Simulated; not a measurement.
ThTe (CuPt-type structure)

Level of theory: DFT, PBEsol, scalar-relativistic, no spin polarisation; plane waves to 420 eV with PAW datasets, Γ-centred 10×10×10 mesh, 0.05 eV Gaussian smearing. The datasets are the program's generated set soft_2.

```xyz
2
Lattice="2.1161 1.2217 3.8999 -2.1161 1.2217 3.8999 0.0000 -2.4434 3.8999" Properties=species:S:1:pos:R:3 pbc="T T T"
Th    0.0000    0.0000    5.8499
Te    0.0000    0.0000    0.0000
```

This is a trial structure; measured cells of the compound in the Crystallography Open Database are in space group Pm-3m.

The cell is relaxed to zero pressure at this level.

The cell has space group R-3m (read at 0.01 Å). In it the stress is 0.01, 0.01, -0.01, 0.00, 0.00, 0.00 GPa and the largest force component 0.000 eV/Å. Each change below starts from this cell, without further relaxation. Stress is in GPa, positive in compression, in the order xx, yy, zz, yz, xz, xy; energies are counted from the cell above and are free energies with the smearing's entropy, which match forces and stress in a metal.

Problem. What happens when atom 1 (Th) is moved by 0.12 Å along y?

Solution. The energy changes by 51.3 meV per cell, and the force on it along the shift is -0.856 eV/Å (−F/u = 7.13 eV/Å²). Stress: 0.24, 0.37, 0.70, 0.41, 0.00, 0.00.
| atom | Fx (eV/Å) | Fy | Fz |
| --- | --- | --- | --- |
| Th1 | 0.000 | -0.856 | -0.008 |
| Te2 | 0.000 | 0.856 | 0.008 |
In a harmonic crystal the energy would rise by −½F·u = ½ × 7.13 × 0.12² eV = 51.3 meV, which matches.

Problem. What stress follows from an engineering strain of 1 % in xy, atoms carried along?

Solution. 0.00, 0.01, 0.01, -0.01, 0.48, -0.31 GPa; the energy changes by 0.6 meV per cell.
The change of the stress over the strain gives a clamped-atom stiffness of about 31 GPa for this component.

Scalar-relativistic only: spin–orbit splittings of the heavy atoms' levels are missing.

Time and hardware: 3 timed runs behind this (PBEsol single point; inputs of 2 atoms) took 8 to 11 s of wall time each, on 4 threads of Arm Neoverse V1. Launch command: `dft run input.yaml --threads 4 --pin off --max-ram 4096MiB --backend cpu --events-out ev --progress --plain --runs-dir out`. The hosts were shared, so the times are rough. The program was a development build.
